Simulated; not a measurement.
Zr2NS2:
```yaml
crystal:
  lattice:
    - [3.43580, 0.00000, 0.00000]
    - [-1.71790, 2.97549, 0.00000]
    - [0.00000, 0.00000, 38.00000]
  atoms:
    - { symbol: S, position: [0.33333, 0.66667, 0.42512] }
    - { symbol: Zr, position: [0.66667, 0.33333, 0.46600] }
    - { symbol: N, position: [0.00000, 0.00000, 0.50000] }
    - { symbol: Zr, position: [0.33333, 0.66667, 0.53400] }
    - { symbol: S, position: [0.66667, 0.33333, 0.57488] }
```
Free-standing layer in the xy plane with vacuum along z and no interaction between images.

Relaxed with r²SCAN+D4.

Problem. All from the unnamed program at the r²SCAN+D4 level (PAW), unless another level is named. Give the electronic character.

Solution. metallic.

Problem. Next, the gap with spin–orbit coupling?

Solution. none.

Problem. Give the work function.

Solution. 5.85 eV.

Space group P-3m1 (M2XT2 MXene (fcc sites)-type). The layer was typed in or built on a layer type; whether it exists free-standing was not checked. The r²SCAN+D4 relaxation kept the symmetry of its start; whether a distortion lowers the energy is not shown. The workflow began spin-polarised and lost its moments. Spin–orbit coupling is left out wherever it is not named.

Potentials: the later of the program's two PAW sets.
